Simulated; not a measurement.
**Data sheet: BeAg (DFT)**

BeAg:
```
CELL_PARAMETERS angstrom
      2.90943     0.00000     0.00000
      0.00000     2.90943     0.00000
      0.00000     0.00000     2.90943
ATOMIC_POSITIONS crystal
  Be 0.00000 0.00000 0.00000
  Ag 0.50000 0.50000 0.50000
```

Space group Pm-3m (No. 221), CsCl type; conventional cell a = b = c = 2.9094 Å, α = β = γ = 90.00°.

Method: the unnamed program at the PBEsol level (PAW). The cell and atoms are relaxed at this level. Other levels are named where they apply.

Cell and energy:

```
Quantity                                                       Value
-----------------------------------------------------  -------------
Volume per atom                                             12.31 Å³
Density                                                   7.88 g/cm³
Formation energy from the elements (no fitted shifts)  0.087 eV/atom
```

Electronic structure:

```
Property                                                                     Value
------------------------------------  --------------------------------------------
Electronic character                                             metallic (no gap)
Density of states at the Fermi level  0.25 states/eV per atom (mean over ±0.08 eV)
Gap with spin–orbit coupling                                       none (metallic)
```

Mechanics:

```
Item                                                                          Result
--------------------------------------------  --------------------------------------
Bulk modulus (Birch–Murnaghan fit)                                           135 GPa
Pressure derivative B′                                                           4.6
Elastic constants (relaxed ions, GPa)               C11 = 181, C12 = 113, C44 = 79.2
Mechanical stability                          stable (all eigenvalues of C positive)
Hill bulk and shear moduli                                          136 and 56.7 GPa
Young's modulus                                                              149 GPa
Poisson's ratio                                                                 0.32
Debye temperature from the elastic constants                                   387 K
```

Phonons:

```
Item                                            Value
-----------------------------  ----------------------
Highest zone-centre frequency               344 cm^-1
Zone-centre stability          no imaginary mode at Γ
```

The start of the workflow was typed in or built on a structure type; neither database checked (COD, Materials Project) lists it. Its standing as an ambient phase is unchecked. The cell was relaxed with PBEsol under the symmetry of its start. The run is not spin-polarised. As this level gives no gap, shear constants depend on the k-mesh and smearing (Fermi–Dirac, 0.1 eV here). As this level gives no gap, phonon frequencies hold no LO–TO term and depend on the k-mesh and smearing (Fermi–Dirac, 0.1 eV here). The references are the lowest solids computed at this level, not always the standard phases. Spin–orbit coupling is left out wherever it is not named.

Potentials: the earlier of the program's two PAW sets. The files were generated under PBE; for other functionals the program regenerates the frozen cores, and for LDA and PBEsol the local potential too.
